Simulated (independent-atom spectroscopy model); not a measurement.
# X-ray reflectivity of Fe / Si₃N₄ / SrTiO₃

Model calculation of the specular X-ray reflectivity by Parratt recursion with Névot-Croce roughness and Henke factors; no beam divergence or background; θ is the grazing angle of incidence, not 2θ. Photon energy 6930.3 eV; layers from the top.

| layer | density (g/cm³) | thickness (nm) | roughness of its top (nm) |
| --- | --- | --- | --- |
| Fe | 7.23 | 2.09 | 0.56 |
| Si₃N₄ | 2.81 | 2.62 | 0.54 |
| SrTiO₃ | 5.12 | substrate | 0.56 |

(θ (°), log₁₀ R): (0.100, -0.01), (0.150, -0.01), (0.200, -0.02), (0.250, -0.03), (0.300, -0.05), (0.350, -0.15), (0.400, -0.97), (0.450, -1.55), (0.500, -1.91), (0.550, -2.07), (0.600, -2.12), (0.650, -2.13), (0.700, -2.14), (0.750, -2.16), (0.800, -2.19), (0.850, -2.23), (0.900, -2.28), (0.950, -2.34), (1.000, -2.41), (1.050, -2.49), (1.100, -2.58), (1.150, -2.67), (1.200, -2.77), (1.250, -2.89), (1.300, -3.00), (1.350, -3.13), (1.400, -3.27), (1.450, -3.41), (1.500, -3.56), (1.550, -3.72), (1.600, -3.88), (1.650, -4.04), (1.700, -4.19), (1.750, -4.34), (1.800, -4.46), (1.850, -4.57), (1.900, -4.65), (1.950, -4.73), (2.000, -4.79), (2.050, -4.86)

The reflectivity stays below one half from 0.4° on. Away from its ends the grid shows no minima deeper than 0.02 in log₁₀ R, and log₁₀ R is -4.9 at 2.05°.
